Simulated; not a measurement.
According to PBEsol (plane waves, PAW), Y in the dhcp (α-La type) structure (P6_3/mmc) relaxes to a = 3.539 Å, c = 11.378 Å.

Electronic character: metallic (no gap). Gap from PBEsol with spin–orbit coupling: none (metallic). The magnetic state found is non-magnetic (starting moments vanished).

The bulk modulus is 42.0 GPa. The relaxed-ion elastic constants in GPa are C11 = 76.3, C12 = 27.5, C13 = 20.0, C33 = 87.2, C44 = 23.4. The elastic constants imply a Debye temperature near 243 K. The highest mode at Γ lies at 142 cm⁻¹.

The workflow started from a Materials Project entry (that database holds measured and hypothetical structures alike). Its sites differ from those of the usual phase in this space group: another stacking or structure type. The PBEsol relaxation kept the symmetry of its start; of distortions, only those at the zone centre were tested. The workflow began spin-polarised and lost its moments. As this level gives no gap, shear constants depend on the k-mesh and smearing (Fermi–Dirac, 0.1 eV here). As this level gives no gap, phonon frequencies hold no LO–TO term and depend on the k-mesh and smearing (Fermi–Dirac, 0.1 eV here). Axis ratios of metals converge slowly with the k-mesh, so a and c are less sure than the volume. Spin–orbit coupling is left out wherever it is not named.

Potentials: the later of the program's two PAW sets.
